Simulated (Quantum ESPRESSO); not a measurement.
```
CELL_PARAMETERS angstrom
      2.16344    -6.10764     0.00000
      2.16344     6.10764     0.00000
      0.00000     0.00000     4.43370
ATOMIC_POSITIONS crystal
  In 0.39030 0.60970 0.75000
  In 0.60970 0.39030 0.25000
  Cl 0.84043 0.15957 0.25000
  Cl 0.15957 0.84043 0.75000
```
Geometry: a computed entry of the Materials Project; it was not checked against measured cells. It is InCl in Cmcm; whether this form has been observed was not checked. Stability against distortions was not tested. Forces on the atoms reach 0.13 eV/Å at this level.

A lattice sum over point charges, one formal value an element (In +1, Cl -1), with no Sternheimer factor, costs far less than a self-consistent run. Taken along the main axis of each site's self-consistent tensor, it gives:

| site | V along that axis, point charges (a.u.) |
|---|---|
| In (atoms 1, 2) | 0.000 |
| Cl (atoms 3, 4) | 0.004 |

Q: How do the values of PBE PAW (JTH datasets; density from pw.x of a modified build of Quantum ESPRESSO, gradients reconstructed from it by a script) compare?

A: 
```
site  Vzz, PAW (a.u.)  PAW over point charges
----  ---------------  ----------------------
In             -0.620                       –
Cl              0.090                      24
```
  Cores are frozen. Against all-electron runs on small test molecules, this scheme's |Vzz| missed by −17 % on In, −3 to −9 % on Cl. Spin–orbit coupling is left out, a limit on In.
